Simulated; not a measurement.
AuI (P4_2/ncm), relaxed and computed with several functionals (plane waves, PAW).

```json
[
 {"functional": "PBE", "a (Å)": "4.605", "c (Å)": "14.746", "V (Å³/atom)": "39.09", "gap (eV)": "2.09", "ΔH_f (eV/atom)": "-0.07"},
 {"functional": "r²SCAN+D4", "a (Å)": "?", "c (Å)": "?", "V (Å³/atom)": "?", "gap (eV)": "?", "ΔH_f (eV/atom)": "?"},
 {"functional": "r²SCAN", "a (Å)": "4.382", "c (Å)": "14.409", "V (Å³/atom)": "34.59", "gap (eV)": "1.94", "ΔH_f (eV/atom)": "-0.09"}
]
```

**Question.** Some entries are withheld; supply them.

**Answer.** 
- r²SCAN+D4, a (Å): 4.313
- r²SCAN+D4, c (Å): 14.125
- r²SCAN+D4, V (Å³/atom): 32.84
- r²SCAN+D4, gap (eV): 1.76
- r²SCAN+D4, ΔH_f (eV/atom): -0.05

Relaxed far from the usual cell of the phase: AuI, P4_2/ncm (Au on 4c, I on 4e) with PBE. Standing as an ambient phase not checked: AuI, P4_2/ncm (Au on 4c, I on 4e). Weakly bound layers, chains or molecules computed without a dispersion correction, so cells and soft constants are ill determined: AuI, P4_2/ncm (Au on 4c, I on 4e) with PBE; AuI, P4_2/ncm (Au on 4c, I on 4e) with r²SCAN. All cells were relaxed under the symmetry of their starts (and spin orders); stability against distortions was not tested throughout. Scalar-relativistic: spin–orbit coupling is off unless named, which matters more the heavier the elements.

Potentials: the later of the program's two PAW sets.

The program is a plane-wave DFT code.

Formation energies count from the lowest solids of the elements computed at the same level, not from gases.
